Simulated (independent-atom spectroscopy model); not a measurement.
## Yb₃Si₅: microprobe k-ratios

Material: Yb₃Si₅, density 6.25 g/cm³ (from a DFT-relaxed cell). k-ratios are calculated against notional pure-element standards by Monte Carlo with 8000 tracks; absorption is included, secondary fluorescence is not, and H to Be give no line.

Beam 15 keV at normal incidence, take-off angle 40°.

```
 line  mass share (%)  k-ratio  k / mass fraction  escaping fraction  mean depth (nm)
Yb Lα            78.7    0.711               0.90               0.97              190
Si Kα            21.3    0.142               0.67               0.47              290
```

Run: 0.45 s of CPU time on 1 thread of Intel(R) Xeon(R) Processor @ 2.60GHz (shared host), peak memory 0.87 GiB. The time includes the standards where they had not yet been cached.
